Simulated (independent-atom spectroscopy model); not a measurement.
Simulated: refractive index n = 1 − δ + i β from Henke atomic scattering factors, independent atoms; the tables cover 30 eV to 30 keV.

The intended calculation: LaLu₃S₆, density 6.249 g/cm³, photon energy 22162.9 eV.

Question: This was typed. What does the program do?

```yaml
formula: La6Lu3S
density: 6.249   # g/cm3
photon_energy: 22162.9   # eV
```

Answer: It runs and returns δ = 2.157e-06, β = 8.715e-08. The atom counts were typed in reverse order, La₆Lu₃S for LaLu₃S₆. The sound input gives δ = 2.255e-06 and β = 9.072e-08.
